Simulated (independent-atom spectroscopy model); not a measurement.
X-ray reflectivity of Nb / SrTiO₃

Simulated: specular X-ray reflectivity by Parratt recursion with Névot-Croce roughness and Henke factors; no beam divergence or background; θ is the grazing angle of incidence, not 2θ. Photon energy 8047.8 eV; layers from the top.

| layer | density (g/cm³) | thickness (nm) | roughness of its top (nm) |
| --- | --- | --- | --- |
| Nb | 8.24 | 25.3 | 0.25 |
| SrTiO₃ | 5.12 | substrate | 0.65 |

| θ (°) | log₁₀ R |
| --- | --- |
| 0.09 | -0.01 |
| 0.13 | -0.02 |
| 0.17 | -0.03 |
| 0.21 | -0.03 |
| 0.25 | -0.04 |
| 0.29 | -0.06 |
| 0.33 | -0.08 |
| 0.37 | -0.15 |
| 0.41 | -0.55 |
| 0.45 | -0.89 |
| 0.49 | -1.12 |
| 0.53 | -1.68 |
| 0.57 | -1.46 |
| 0.61 | -1.66 |
| 0.65 | -2.18 |
| 0.69 | -2.02 |
| 0.73 | -1.98 |
| 0.77 | -2.32 |
| 0.81 | -2.61 |
| 0.85 | -2.38 |
| 0.89 | -2.41 |
| 0.93 | -2.75 |
| 0.97 | -2.94 |
| 1.01 | -2.73 |
| 1.05 | -2.76 |
| 1.09 | -3.06 |
| 1.13 | -3.23 |
| 1.17 | -3.05 |
| 1.21 | -3.05 |
| 1.25 | -3.30 |
| 1.29 | -3.49 |
| 1.33 | -3.34 |
| 1.37 | -3.31 |
| 1.41 | -3.50 |
| 1.45 | -3.71 |
| 1.49 | -3.62 |
| 1.53 | -3.55 |
| 1.57 | -3.69 |
| 1.61 | -3.89 |
| 1.65 | -3.86 |
| 1.69 | -3.79 |
| 1.73 | -3.87 |
| 1.77 | -4.05 |
| 1.81 | -4.08 |
| 1.85 | -4.01 |
| 1.89 | -4.05 |
| 1.93 | -4.19 |
| 1.97 | -4.27 |
| 2.01 | -4.23 |
| 2.05 | -4.23 |
| 2.09 | -4.34 |
| 2.13 | -4.44 |
| 2.17 | -4.43 |
| 2.21 | -4.41 |
| 2.25 | -4.49 |
| 2.29 | -4.59 |
| 2.33 | -4.61 |
| 2.37 | -4.60 |
| 2.41 | -4.64 |
| 2.45 | -4.73 |

The reflectivity stays below one half from 0.41° on. Away from its ends the grid shows 11 minima deeper than 0.02 in log₁₀ R, and log₁₀ R is -4.7 at 2.45°.
